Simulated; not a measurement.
PbF2:
```cif
data_F8Pb4
_chemical_formula_sum 'Pb4 F8'
_space_group_name_H-M_alt 'Fm-3m'
_space_group_IT_number 225
_space_group_name_Hall '-F 4 2 3'
_cell_length_a 5.92152
_cell_length_b 5.92152
_cell_length_c 5.92152
_cell_angle_alpha 90.000
_cell_angle_beta 90.000
_cell_angle_gamma 90.000
loop_
_atom_site_label
_atom_site_type_symbol
_atom_site_symmetry_multiplicity
_atom_site_Wyckoff_symbol
_atom_site_fract_x
_atom_site_fract_y
_atom_site_fract_z
_atom_site_occupancy
Pb1 Pb 4 a 0.00000 0.00000 0.00000 1
F1 F 8 c 0.25000 0.25000 0.25000 1
```
(The calculation used a cell of 3 atoms; values per cell refer to that cell.)

Relaxed with r²SCAN.

Q: Decompose the optical modes at the zone centre into irreducible representations, and say which are infrared and Raman allowed.

A: Point group m-3m: Γ_opt = T1u + T2g. Infrared: T1u. Raman: T2g.

Q: Assign frequencies (DFPT, plane-wave PAW r²SCAN; without the LO–TO term).

A: T1u 105, T2g 250 cm⁻¹.

The cell was relaxed with r²SCAN under the symmetry of its start; phonons on a q-mesh show no instability. Spin–orbit coupling is left out wherever it is not named.

Potentials: the later of the program's two PAW sets.
